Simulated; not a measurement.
The relaxed structure here is a generated cell of WSe2: the first start was made by a random draw of sites in a space group, and the end was not matched to a known phase here, so it may be hypothetical. Known forms of WSe2 include space group No. 194.

A relaxed structure of WSe2. Calculation: r2SCAN (plane waves to 500 eV, PAW, scalar-relativistic).

```
CELL_PARAMETERS angstrom
      3.10422    -3.10585     0.00000
      3.10422     3.10585     0.00000
      0.00000     0.00000     3.08726
ATOMIC_POSITIONS crystal
  Se 0.00000 0.50000 0.00000
  Se 0.50000 0.00000 0.00000
  W  0.00000 0.00000 0.50000
```

Question: Find the space group and the Wyckoff positions (tolerance 0.01 Å).

Answer: Space group P4/mmm (No. 123); a = 4.3912 Å, b = 4.3912 Å, c = 3.0873 Å, α = 90.00°, β = 90.00°, γ = 90.00°

```
atom  site  symmetry       x       y       z
----  ----  --------  ------  ------  ------
Se      2f      mmm.  0.0000  0.5000  0.0000
W       1b     4/mmm  0.0000  0.0000  0.5000
```

Question: Give the shortest distances between elements (the closest pairs, up to four, under 3.6 Å).

Answer: Se–W 2.68 Å; Se–Se 3.09 Å; W–W 3.09 Å.

```yaml
volume_per_atom: 19.84 Å³
density: 9.53 g/cm³
band_gap: no gap (metallic)
Density of states at the Fermi level: about 0.46 states/eV/atom (0.05 eV Fermi–Dirac broadening, 11×11×15 k-mesh)
```

No spin polarisation in the result.

The run could not lose the symmetry of its start, so the end can be a saddle point.

All atoms sit on sites fixed by symmetry, so only the cell could relax.
